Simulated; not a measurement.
Input:

Ti3IrC2:
```xyz
12
Lattice="3.0179 0.0000 0.0000 -1.5089 2.6135 0.0000 0.0000 0.0000 18.2328" Properties=species:S:1:pos:R:3 pbc="T T T"
Ti     1.5089     0.8712     6.6723
Ti     0.0000     1.7424    11.5604
Ti     0.0000     1.7424    15.7887
Ti     1.5089     0.8712     2.4440
Ti     0.0000     0.0000     9.1164
Ti     0.0000     0.0000     0.0000
Ir     0.0000     0.0000    13.6746
Ir     0.0000     0.0000     4.5582
C      0.0000     1.7424     7.8175
C      1.5089     0.8712    10.4153
C      1.5089     0.8712    16.9339
C      0.0000     1.7424     1.2989
```

This is the PBE-relaxed structure.

Problem. All from the unnamed program at the PBE level (PAW), unless another level is named. Give the density of states at the Fermi level.

Solution. 0.37 states/eV per atom (mean over ±0.08 eV).

Problem. Predict the formation energy from the elements (no fitted shifts).

Solution. -0.79 eV/atom.

Problem. Predict the gap with spin–orbit coupling.

Solution. none (metallic).

Space group P6_3/mmc. The start of the workflow was typed in or built on a structure type; neither database checked (COD, Materials Project) lists it. Its standing as an ambient phase is unchecked. The cell was relaxed with PBE under the symmetry of its start; whether a distortion lowers the energy is not shown. The run is not spin-polarised. The references are the lowest solids computed at this level, not always the standard phases. Scalar-relativistic: spin–orbit coupling is off unless named, which matters more the heavier the elements.

Potentials: the earlier of the program's two PAW sets.
